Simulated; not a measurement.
# Structure search for LiBPt

All numbers below come from DFT PBE, scalar-relativistic, plane waves, PAW. Settings: cutoff 420 eV, Γ-centred meshes spaced at most about 0.3 Å⁻¹, and about 0.25 Å⁻¹ or finer for metals (2π included), Gaussian smearing. No spin polarisation.

Energies over the elements count from the elements' standard structures at the same level, with no fitted energy shifts.

Temperature and zero-point effects are left out. Larger cells and other orderings weren't all tried, so the list isn't exhaustive. These runs have no spin–orbit coupling, which can matter for Pt.

Invented guesses were relaxed alike, and ends that match in structure were merged. ΔE counts from the first row. Coordination counts B atoms around Li and Pt (those within 1.25 times the shortest such distance or 1.15 times the sum of covalent radii; a plus sign parts nearer from farther groups; the shortest distance is added where it is long for a bond). The ends were matched against large subsets of the Crystallography Open Database and the Materials Project, so a missing match doesn't prove that a structure is unreported.

```
#          reached from  type and space group  atoms  Å³/atom           coordination  ΔE (meV/atom)  gap on mesh (eV)  in databases
1   TbCuSi type (P-6m2)       P-6m2 (No. 187)      3     14.0  Li 6 from 2.8 Å, Pt 3              0              0.00      no match
2  RbMnSb type (P4/nmm)      P4/nmm (No. 129)      6     13.6           Li 1+4, Pt 4            102              0.00      no match
3           random cell       P-6m2 (No. 187)      3     16.0             Li 2, Pt 3            122              0.00      no match
4   LiHPd type (P4/mmm)      P4/mmm (No. 123)      3     14.1             Li 2, Pt 4            180              0.00      no match
5   MgNiH type (P4/mmm)      P4/mmm (No. 123)      3     16.9  Li 8 from 3.2 Å, Pt 2            561              0.00      no match
```

The lowest: Space group P-6m2 (No. 187), hexagonal, a = 3.512 Å, c = 3.927 Å. Li has 6 B at 2.82 Å and 6 Pt at 2.82 Å; B has 3 Pt at 2.03 Å and 6 Li at 2.82 Å; Pt is surrounded by 3 B at 2.03 Å and 6 Li at 2.82 Å. Its energy over the elements is −0.30 eV/atom. Whether it is stable depends on the other phases of the system, which aren't compared here. An observed structure of this formula, if there is one, may be missing.

```cif
data_structure
_symmetry_space_group_name_H-M 'P-6m2'
_symmetry_Int_Tables_number 187
_cell_length_a 3.5125
_cell_length_b 3.5125
_cell_length_c 3.9270
_cell_angle_alpha 90.000
_cell_angle_beta 90.000
_cell_angle_gamma 120.000
_cell_volume 41.96
loop_
_atom_site_label
_atom_site_type_symbol
_atom_site_symmetry_multiplicity
_atom_site_Wyckoff_symbol
_atom_site_fract_x
_atom_site_fract_y
_atom_site_fract_z
_atom_site_occupancy
Li1 Li 1 a 0.00000 0.00000 0.00000 1
B1 B 1 f 0.66667 0.33333 0.50000 1
Pt1 Pt 1 d 0.33333 0.66667 0.50000 1
```

The second: Space group P4/nmm (No. 129), tetragonal, a = 3.796 Å, c = 5.665 Å. Around Li lie 1 B at 2.42 Å, 4 Pt at 2.85 Å and 4 B at 2.86 Å; around B lie 4 Pt at 2.21 Å and 1 Li at 2.42 Å; around Pt lie 4 B at 2.21 Å, 4 Pt at 2.68 Å and 4 Li at 2.85 Å. Counting B atoms around Li and Pt, the first has Li 6 from 2.8 Å, Pt 3 and the second has Li 1+4, Pt 4. Shaken at random and relaxed again, row 2 came back. Cells without such a test can be saddle points.

```
CELL_PARAMETERS angstrom
3.79625 0.00000 0.00000
0.00000 3.79625 0.00000
0.00000 0.00000 5.66507
ATOMIC_POSITIONS crystal
Li 0.00000 0.50000 0.37476
Li 0.50000 0.00000 0.62525
B 0.00000 0.50000 0.80137
B 0.50000 0.00000 0.19863
Pt 0.00000 0.00000 0.00000
Pt 0.50000 0.50000 0.00000
```

Some types were kept out of the candidates beforehand, so the set may lack a known form.
